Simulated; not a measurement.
A starting guess for GeMo:

```
CELL_PARAMETERS angstrom
     -1.71790     1.71790     5.81595
      1.71790    -1.71790     5.81595
      1.71790     1.71790    -5.81595
ATOMIC_POSITIONS crystal
  Mo 0.50000 0.50000 0.00000
  Mo 0.25000 0.75000 0.50000
  Ge 0.91600 0.91600 0.00000
  Ge 0.66600 0.16600 0.50000
```

**Question.** What pressure and largest force component does PBE in a plane-wave PAW code find here?

**Answer.** -7.5 GPa and 0.43 eV/Å.

**Question.** Cell and atoms are relaxed under the start's symmetry. What changes?

**Answer.** The volume shrinks by 5.4 % and the energy changes by -41 meV/atom; space group I4_1md. Structure at the end of this first relaxation, on a coarse k-mesh:
```
CELL_PARAMETERS angstrom
     -1.71927     1.71927     5.49339
      1.71927    -1.71927     5.49339
      1.71927     1.71927    -5.49339
ATOMIC_POSITIONS crystal
  Mo 0.49511 0.49511 0.00000
  Mo 0.24511 0.74511 0.50000
  Ge 0.92089 0.92089 0.00000
  Ge 0.67089 0.17089 0.50000
```

A made-up cell: these elements were put on the sites of a structure type; neither database checked (COD, Materials Project) lists it. Its standing as an ambient phase is unchecked. The cell was relaxed with PBE under the symmetry of its start; whether a distortion lowers the energy is not shown. No spin polarisation was allowed.

Potentials: the later of the program's two PAW sets.
